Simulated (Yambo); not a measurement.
Yambo run on SiO₂ (space group C2/c, No. 15). The wavefunctions are PBEsol (Quantum ESPRESSO, PseudoDojo norm-conserving, 84 Ry, without SOC) ones on a 2×2×4 mesh (32 occupied bands); a = 6.900 Å, b = 6.900 Å, c = 5.085 Å, α = 108.65°, β = 108.65°, γ = 75.40°.

Yambo input:

```
rim_cut
gw0
dyson
el_el_corr
HF_and_locXC
ppa
em1d
RandQpts= 1000000
RandGvec= 1 Ry
EXXRLvcs= 84 Ry
VXCRLvcs= 336 Ry
Chimod= "HARTREE"
% BndsRnXp
 1 | 304 |
%
NGsBlkXp= 7 Ry
% LongDrXp
 1.0 | 1.0 | 1.0 |
%
PPAPntXp= 40 eV
% GbndRnge
 1 | 304 |
%
GTermKind= "BG"
DysSolver= "n"
ExtendOut
% QPkrange
 1 | 1 | 32 | 33 |
 7 | 7 | 32 | 32 |
%
```

k points by index: 1 = Γ, 7 = (-0.5, -0.5, 0).

The o-*.qp file then holds:

```
#    K-point    Band    Eo [eV]    E [eV]    E-Eo [eV]    Vxc [eV]    Vnlxc [eV]    Sc|Eo [eV]    Sc|E [eV]    dSc/dw|Eo [eV]    Re(Z)    Im(Z)
#
    1    32    -0.101104    -2.105275    -2.004171    -19.85661    -25.84198    3.575107    3.981194    -5.513320    0.831523    -0.944165E-3
    1    33    5.786005    6.802734    1.016729    -8.504224    -4.728588    -2.641576    -2.758907    -3.139999    0.896545    -0.624239E-3
    7    32    0.000000    -1.990927    -1.990927    -19.84956    -25.80438    3.560760    3.963897    -5.509699    0.831615    -0.941531E-3
```
(The two width columns are left out.) Convergence of these settings isn't established.

Geometry of the Materials Project entry, not relaxed at this level.

This is not the ordinary phase of the substance.
